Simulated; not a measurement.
MgSe:
```
CELL_PARAMETERS angstrom
      4.22035     0.00000     0.00000
     -2.11017     3.65493     0.00000
      0.00000     0.00000     6.78263
ATOMIC_POSITIONS crystal
  Mg 0.66667 0.33333 0.49758
  Mg 0.33333 0.66667 0.99758
  Se 0.66667 0.33333 0.87742
  Se 0.33333 0.66667 0.37742
```

x, y and z are the axes in which the lattice vectors are written.

Q: Give the proper piezoelectric stress tensor with relaxed ions from the unnamed program at the PBEsol level (PAW).

A: In C/m², rows x, y, z, Voigt columns; mesh uncertainty up to 0.00.
```
 0.00   0.00   0.00   0.00  -0.15   0.00
 0.00   0.00   0.00  -0.15   0.00   0.00
-0.20  -0.20   0.49   0.00   0.00   0.00
```

The elastic tensor of the same run (GPa):

```tsv
	1	2	3	4	5	6
1	68.7	40.6	35.3	0.0	0.0	0.0
2	40.6	68.7	35.3	0.0	0.0	0.0
3	35.3	35.3	67.6	0.0	0.0	0.0
4	0.0	0.0	0.0	13.7	0.0	0.0
5	0.0	0.0	0.0	0.0	13.7	0.0
6	0.0	0.0	0.0	0.0	0.0	14.0
```

Q: Convert to strain constants d = e·S.

A: In pC/N:
```
  0.0    0.0    0.0    0.0  -10.9    0.0
  0.0    0.0    0.0  -10.9    0.0    0.0
 -6.3   -6.3   13.8    0.0    0.0    0.0
```

Space group P6_3mc (wurtzite). The first step of the workflow began from a Materials Project structure, measured or hypothetical; the Crystallography Open Database copy checked does not list it. COD files the formula under space group No. 225, so this cell is another polymorph or a model. Its standing as an ambient phase is unchecked. The cell was relaxed with PBEsol under the symmetry of its start; phonons on a q-mesh show no instability.

Potentials: the later of the program's two PAW sets.
